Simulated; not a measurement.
Input:

CaSe:
```yaml
crystal:
  lattice:
    - [0.00000, 2.89544, 2.89544]
    - [2.89544, 0.00000, 2.89544]
    - [2.89544, 2.89544, 0.00000]
  atoms:
    - { symbol: Ca, position: [0.00000, 0.00000, 0.00000] }
    - { symbol: Se, position: [0.50000, 0.50000, 0.50000] }
```

This is the LDA-relaxed structure.

Question: All from the unnamed program at the LDA level (PAW), unless another level is named. Estimate the static dielectric constant ε0 (ions relaxed, cell fixed).

Answer: 11.8.

Question: Give the Born charges (a third of the trace).

Answer: Ca +2.35, Se -2.35 e.

Question: Predict the electronic dielectric constant ε∞ (DFPT).

Answer: 6.02.

Space group Fm-3m (rock salt). The LDA relaxation kept the symmetry of its start; phonons on a q-mesh show no instability. Scalar-relativistic: spin–orbit coupling is off unless named, which matters more the heavier the elements.

Potentials: the later of the program's two PAW sets.
